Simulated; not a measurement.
A relaxed cell of Mn₃Si is given with its symmetry left out. It was relaxed at this level from a cell as deposited in COD.

Method: DFT PBE, scalar-relativistic, plane waves, PAW. Cutoff 420 eV, Γ-centred mesh, Gaussian smearing, collinear spin.

```
Mn Si
1.0
     0.00000    2.82113    2.82113
     2.82113    0.00000    2.82113
     2.82113    2.82113    0.00000
Mn Si
3 1
Direct
  0.50000 0.50000 0.50000
  0.25000 0.25000 0.25000
  0.75000 0.75000 0.75000
  0.00000 0.00000 0.00000
```

Energies over the elements count from the elements' standard structures at the same level, with no fitted energy shifts.

(1) What space group does it have?

(2) How far does it lie from the elements in energy?

(3) Is it a metal?

(4) Which magnetic moments does it keep?

## Answers

(1) Fm-3m (No. 225), the BiF3 (D0_3) type. Conventional cell: a = 5.642 Å. Mn on a site of symmetry m-3m is surrounded by 8 Mn at 2.44 Å and 6 Si at 2.82 Å; Mn on a site of symmetry -43m has 4 Mn at 2.44 Å, 4 Si at 2.44 Å and 6 Mn at 2.82 Å; around Si lie 8 Mn at 2.44 Å and 6 Mn at 2.82 Å.

(2) −0.31 eV/atom. It lies below the elements, which doesn't yet make it stable against other compounds or structures.

(3) Yes, bands cross the Fermi level on the 14×14×14 mesh.

(4) 0.25 μB per atom net, the space between the atoms included; by site: Mn -2.4, 0.7 (×2) μB.

The last run used collinear spin, a 14×14×14 mesh for its 4-atom cell and Gaussian smearing of 0.10 eV. The magnetic state reached may not be the lowest. A structure relaxed within its symmetry needn't be a true minimum.

Wall time of the runs with 4 atoms in the input, where recorded: PBE single point, 27 s; PBE cell relaxation (2 runs), 91 s to 3.4 min each. They ran on one thread of Intel Xeon at 2.5 GHz (Skylake/Cascade Lake). Launch command: `dft run input.yaml --threads 1 --pin off --max-ram 2560MiB --backend cpu --events-out ev --progress --plain --runs-dir out`. Each time covers all that its run computed. The hosts were shared, and the program was a development build.
